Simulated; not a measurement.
Al₂O₃ (corundum, R-3c) under volume change, PBE (plane waves, PAW), shape and atoms relaxed at each volume.

```csv
V (Å³/atom),E − E(relaxed) (meV/atom),P (GPa),gap on the k-mesh (eV)
7.972,59.7,26.21,7.01
8.235,25.2,16.13,6.60
8.497,6.0,7.47,6.22
8.760,0.0,0.02,5.85
9.023,5.4,-6.39,5.50
9.286,20.5,-11.90,5.15
9.549,44.0,-16.65,4.82
```

### Question
What does a third-order Birch–Murnaghan fit give for V₀, B₀ and B′?

### Answer
V₀ = 8.76 Å³/atom, B₀ = 230 GPa, B′ = 4.0.

### Question
How does the gap respond to pressure near equilibrium?

### Answer
dE_g/d ln V ≈ -12.1 eV, so dE_g/dP = −(dE_g/d ln V)/B₀ ≈ 53 meV/GPa (for the gap sampled on this mesh).

Symmetry was held in the PBE relaxation.

Potentials: the later of the program's two PAW sets.
